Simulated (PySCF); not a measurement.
BrClFGa (SMILES [F][Ga]([Cl])[Br]): properties at several levels of theory

**Molecular properties.** Dipole moment: 1.07 D (PBE/def2-TZVPD, PySCF) [1]. Dipole moment: 1.10 D (PBE0/def2-TZVPD, PySCF) [1]. Highest occupied level: -7.90 eV (PBE/def2-TZVPD, PySCF) [1]. Highest occupied level: -9.23 eV (PBE0/def2-TZVPD, PySCF) [1]. Mean static polarisability: 65.5 bohr³ (PBE/def2-TZVPD, PySCF) [1]. Mean static polarisability: 61.8 bohr³ (PBE0/def2-TZVPD, PySCF) [1]. Orbital gap: 4.60 eV (PBE/def2-TZVPD, PySCF) [1]. Orbital gap: 6.85 eV (PBE0/def2-TZVPD, PySCF) [1].

[1] gas phase, geometry B3LYP-D3(BJ)/def2-SVP.

Each value carries the errors of the level beside it; levels differ from row to row.
